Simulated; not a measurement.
In HSE06 in a plane-wave PAW code, LiGaO₂ in the trigonal phase (R-3m; Ga on 3a, Li on 3b, O on 6c) relaxes to a = 2.906 Å, c = 14.421 Å. Ga has 6 nearest neighbours from 1.99 Å (octahedral); Li has 6 nearest neighbours from 2.14 Å (octahedral); O has 6 nearest neighbours from 1.99 Å (octahedral).

The Kohn–Sham gap is 5.96 eV (indirect).

The bulk modulus is 135 GPa. Bader charges are Ga +1.97, Li +0.90, O -1.44 e.

The cell is a constructed one: a structure type filled with these elements; the Crystallography Open Database copy checked does not list it. COD files the formula under space group No. 33. Its standing as an ambient phase is unchecked. The HSE06 relaxation kept the symmetry of its start; whether a distortion lowers the energy is not shown. The hybrid was solved on a coarse mesh, the path and, where they were found, the r²SCAN edge points; its band edges are the extreme levels among these. Scalar-relativistic: spin–orbit coupling is off unless named, which matters more the heavier the elements.

Potentials: the later of the program's two PAW sets.
